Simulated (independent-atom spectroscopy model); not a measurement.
Calculated by the mixture rule from the Elam, Ravel and Sieber tables (narrow beam). Densities come from database cells, mostly DFT-relaxed, and some compounds are hypothetical. Photon energy 122.1 keV.

**Question.** Order these materials by μ/ρ (cm²/g), smallest first.
A. Ba₄Cl₆O (3.858 g/cm³)
B. Ce₂CrN₃ (7.532 g/cm³)
C. Li₄Mn₃O₈ (3.653 g/cm³)
D. Lu₂Si₅Ni₃ (7.533 g/cm³)

**Answer.** C (0.1927), A (0.9730), B (1.138), D (1.382).
